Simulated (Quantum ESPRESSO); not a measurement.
```xyz
8
Lattice="-3.4733 3.4733 3.4733 3.4733 -3.4733 3.4733 3.4733 3.4733 -3.4733" Properties=species:S:1:pos:R:3 pbc="T T T"
Na     3.4733     0.0000     0.0000
Na     0.0000     3.4733     0.0000
Na     0.0000     0.0000     3.4733
P      0.0000     0.0000     0.0000
S     -1.1637     1.1637     1.1637
S      1.1637     1.1637    -1.1637
S      1.1637    -1.1637     1.1637
S      2.3097     2.3097     2.3097
```
The cell was made here from a computed Materials Project entry: S5 and its equivalents moved by 0.04 Å along (0.58, -0.58, -0.58), space group kept. The parent is Na3PS4 in I-43m; whether this form has been observed was not checked. Stability against distortions was not tested.

A lattice sum over point charges, one formal value an element (Na +1, P +5, S -2), with no Sternheimer factor, costs far less than a self-consistent run. Taken along the main axis of each site's self-consistent tensor, it gives:

```tsv
site	V along that axis, point charges (a.u.)
Na (atoms 1, 2, 3)	0.003
S (atoms 5, 6, 7, 8)	0.151
```

How do the values of a PBE PAW density (pw.x of a modified build of Quantum ESPRESSO, JTH datasets) with the all-electron reconstruction of Petrilli and co-workers compare?


```
site  Vzz, PAW (a.u.)  PAW over point charges
----  ---------------  ----------------------
Na             -0.122                     -35
S               1.775                      12
```
Along that axis the sign differs on Na.  Cores are frozen. Against all-electron runs on small test molecules, this scheme's |Vzz| missed by −3 % on S. Na had no test against all-electron runs.
